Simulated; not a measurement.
SnS:
```xyz
4
Lattice="1.9056 -6.0854 0.0000 1.9056 6.0854 0.0000 0.0000 0.0000 5.7900" Properties=species:S:1:pos:R:3 pbc="T T T"
Sn     1.9056     4.1556     4.3425
Sn     1.9056    -4.1556     1.4475
S      1.9056    -3.7121     4.3425
S      1.9056     3.7121     1.4475
```

Relaxed with PBE. Special points in fractions of this cell's reciprocal vectors: Γ (0.000, 0.000, 0.000); Y (-0.500, 0.500, 0.000); C0 (-0.275, 0.725, 0.000); Σ0 (0.275, 0.275, 0.000); Z (0.000, 0.000, 0.500); A0 (0.275, 0.275, 0.500); E0 (-0.275, 0.725, 0.500); T (-0.500, 0.500, 0.500); S (0.000, 0.500, 0.000); R (0.000, 0.500, 0.500).

Problem. List the band energies nearest the valence-band maximum at these points for PBE (plane waves, PAW).

Solution. In eV from the valence-band maximum; about four levels below and three above (degenerate sets whole), none deeper than 8.9 eV; points with the same levels are listed once.

```
k                     below                above
--  -----------------------  -------------------
Γ   -2.42 -1.83 -1.21 -0.58       2.26 3.30 3.61
Y   -1.96 -1.46 -1.22 -0.03       1.19 2.98 3.29
C0  -3.10 -3.01 -1.47 -0.92       1.91 2.60 4.27
Z   -1.86 -1.86 -1.21 -1.21  2.52 2.52 3.05 3.05
A0  -2.10 -2.10 -0.59 -0.59  1.87 1.87 2.90 2.90
T   -1.88 -1.88 -0.52 -0.52  2.24 2.24 2.66 2.66
S   -3.25 -3.19 -1.27 -1.20       2.04 2.24 4.41
R   -2.24 -2.24 -0.60 -0.60  1.83 1.83 2.88 2.88
```

Space group Cmcm. The workflow started from a Materials Project entry (that database holds measured and hypothetical structures alike); the Crystallography Open Database files this formula in space group No. 63, but the cells were not matched. It is not the phase usual at ambient conditions (space group No. 62). The PBE relaxation kept the symmetry of its start; whether a distortion lowers the energy is not shown. A crystal of weakly bound layers computed without a dispersion correction: the cell and the soft elastic constants depend strongly on that. Scalar-relativistic: spin–orbit coupling is off unless named, which matters more the heavier the elements.

Potentials: the later of the program's two PAW sets.
